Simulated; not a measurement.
Rb2PdF6 in space group Fm-3m (No. 225; Rb on 8c, Pd on 4a, F on 24e), the unnamed program at the LDA level (PAW): ε∞ = 2.50, cell volume 139.68 Å³. Infrared-active transverse modes:

| ω_TO (cm⁻¹) | oscillator strength S_xx (e²/amu) |
|---|---|
| 101.7 | 0.06045 |
| 284.6 | 0.02772 |
| 616.7 | 0.2489 |

Q: Compute the static dielectric constant.

A: Each mode adds (4.921e7/V) S/ω²: 2.06, 0.12, 0.23. So ε0 = 4.91.

The workflow started from a Materials Project entry (that database holds measured and hypothetical structures alike); the Crystallography Open Database files this formula in space group No. 225, but the cells were not matched. Its standing as an ambient phase is unchecked. Symmetry was held in the LDA relaxation; phonons on a q-mesh show no instability. The run is not spin-polarised. Scalar-relativistic: spin–orbit coupling is off unless named, which matters more the heavier the elements.

Potentials: the later of the program's two PAW sets.
